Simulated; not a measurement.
One starting cell of Cs (a generated cell, Cs built in the AFLOW prototype A_hR1_166_a (A10, as in Hg)) was relaxed twice with the program (plane waves, PAW, scalar-relativistic): with r2SCAN at 500 eV and with PBE at 420 eV. The r2SCAN result:

```xyz
1
Lattice="0.0000 3.9505 3.9505 3.9505 0.0000 3.9505 3.9505 3.9505 0.0000" Properties=species:S:1:pos:R:3 pbc="T T T"
Cs     0.0000     0.0000     0.0000
```

```tsv
quantity	r2SCAN	PBE
space group	Fm-3m	Fm-3m
volume (Å³/atom)	123.30	116.53
a (Å)	7.901	7.754
```

Both levels end in the same structure; PBE's volume is 5.5 % smaller. Neither column is exact.

No spin polarisation in the result.

The run could not lose the symmetry of its start.

The relaxed structure has the type that Cs is known to take under pressure; here it was relaxed at zero pressure, from a generated start.

The program is a quantum-chemistry and plane-wave code.
